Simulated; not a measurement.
# How far is this LaLuF2 from the hull?

Level of theory: DFT PBE, scalar-relativistic, plane waves, PAW. All cells share a 420 eV cutoff and Γ-centred k meshes spaced at most about 0.3 Å⁻¹ (about 0.25 or finer for metals, 2π included). No spin polarisation.

Formation energies are uncorrected and refer to the elements' standard structures at the same level (F₂ as a molecule).

Temperature and zero-point effects are left out.

The competitors are the elements and 3 reference phases of this chemical system (from databases or known types: LaF2, LaF3, LuF3), relaxed at the same level; other known phases may be missing.

The candidate was reached from: NaAgO2 type (C2/m).

Space group C2/m (No. 12). a = 8.195 Å, b = 3.332 Å, c = 6.653 Å, α = 90.00°, β = 122.19°, γ = 90.00°
| atom | site | symmetry | x | y | z |
| --- | --- | --- | --- | --- | --- |
| La | 2d | 2/m | 0.0000 | 0.5000 | 0.5000 |
| Lu | 2a | 2/m | 0.0000 | 0.0000 | 0.0000 |
| F | 4i | m | 0.6945 | 0.0000 | 0.2990 |

Q: Where does it stand against these competitors?

A: Not stable. Its formation energy is -2.240 eV/atom. The lowest competing mixture at this composition is this:

```json
{"phase": "La", "space group": "-", "source": "element", "share of atoms": "0.0833", "ΔE_f (eV/atom)": "0.000"}
{"phase": "Lu", "space group": "-", "source": "element", "share of atoms": "0.2500", "ΔE_f (eV/atom)": "0.000"}
{"phase": "LaF3", "space group": "P-3c1 (No. 165)", "source": "Materials Project", "share of atoms": "0.6667", "ΔE_f (eV/atom)": "-4.139"}
```

The mixture lies at -2.759 eV/atom, and the candidate lies 0.52 eV/atom above it. The candidate matches no cell in the subsets of the Crystallography Open Database and the Materials Project at hand. The margin is far too high for a likely synthesis.
